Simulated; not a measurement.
Problem. BaTiO₃ in space group Amm2 (No. 38; Ba on 2a, Ti on 2b, O on 4e, O on 2a) is relaxed with plane-wave PAW PBEsol. What lattice parameters of the conventional cell result?

Solution. a = 3.950 Å, b = 5.658 Å, c = 5.679 Å.

Problem. Give the free coordinates with the occupied sites.

Solution. In one choice of origin and axes:

| atom | site | symmetry | x | y | z |
|---|---|---|---|---|---|
| Ba | 2a | mm2 | 0.0000 | 0.0000 | 0.9962 |
| Ti | 2b | mm2 | 0.5000 | 0.5000 | 0.9835 |
| O | 4e | m.. | 0.5000 | 0.2455 | 0.2642 |
| O | 2a | mm2 | 0.0000 | 0.0000 | 0.5120 |

Problem. Is it a metal or does it have a gap at this level?

Solution. A gap of 2.15 eV, indirect.

This is a known low-temperature phase of the composition, computed here at zero pressure and temperature. Symmetry was held in the PBEsol relaxation; whether a distortion lowers the energy is not shown. No spin polarisation was allowed. Scalar-relativistic: spin–orbit coupling is off unless named, which matters more the heavier the elements.

Potentials: the earlier of the program's two PAW sets. The files were generated under PBE; for other functionals the program regenerates the frozen cores, and for LDA and PBEsol the local potential too.
